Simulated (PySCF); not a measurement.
**CH3Cl2NSi2 (SMILES Cl[Si]1(Cl)N=C[SiH2]1): properties at several levels of theory**

```
quantity                         value                    level  conditions
--------------------------  ----------  -----------------------  ----------
dipole moment                   3.16 D  M06-2X/def2-TZVP, PySCF         [1]
dipole moment                   2.65 D     PBE/def2-TZVP, PySCF         [1]
highest occupied level        -8.56 eV  M06-2X/def2-TZVP, PySCF         [1]
highest occupied level        -5.99 eV     PBE/def2-TZVP, PySCF         [1]
mean static polarisability  91.0 bohr³  M06-2X/def2-TZVP, PySCF         [1]
mean static polarisability  95.5 bohr³     PBE/def2-TZVP, PySCF         [1]
orbital gap                    7.89 eV  M06-2X/def2-TZVP, PySCF         [1]
orbital gap                    3.21 eV     PBE/def2-TZVP, PySCF         [1]
```

[1] gas phase, geometry B3LYP-D3(BJ)/def2-SVP.

Read each number with its level of theory.
